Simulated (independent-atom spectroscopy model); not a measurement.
# LuSnPt: electron backscattering and penetration

Material: LuSnPt, density 13.042 g/cm³ (from a DFT-relaxed cell). Simulated by single-scattering Monte Carlo in a thick homogeneous target (6000 tracks per energy, so values carry statistical noise): Dirac partial-wave elastic cross sections of free atoms and continuous slowing down by the Joy-Luo formula, without straggling or secondary electrons. Tracks are followed down to 3 % of the beam energy or 100 eV, whichever is larger.

Beam tilt 0° from the normal.

```
beam (keV)  backscatter coefficient  mean exit energy / beam energy  depth holding 99 % of tracks (nm)  median deposition depth (nm)  radius holding 90 % of exits (nm)
         5                     0.43                            0.75                                100                            28                                 46
        10                     0.44                            0.76                                260                            76                                130
        15                     0.45                            0.76                                490                           140                                240
```

Run: 0.91 s of CPU time on 1 thread of Intel(R) Xeon(R) Processor @ 2.60GHz (shared host), peak memory 0.87 GiB.
